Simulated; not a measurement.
Zr (P6/mmm), relaxed with PBEsol (plane waves, PAW): a = 4.972 Å, b = 4.972 Å, c = 3.111 Å, α = 90.00°, β = 90.00°, γ = 120.00°.

**Question.** The same phase is relaxed and computed with LDA in the same code. What is the cell now?

**Answer.** a = 4.9214 Å, b = 4.9214 Å, c = 3.0834 Å, α = 90.00°, β = 90.00°, γ = 120.00°.

Not the usual ambient phase: Zr, P6/mmm (Zr on 1b, Zr on 2c). All cells were relaxed under the symmetry of their starts (and spin orders); stability against distortions was not tested throughout. Rows with no word on spin ran without spin polarisation. Scalar-relativistic: spin–orbit coupling is off unless named, which matters more the heavier the elements.

Potentials: the later of the program's two PAW sets.

The program is a plane-wave DFT code.
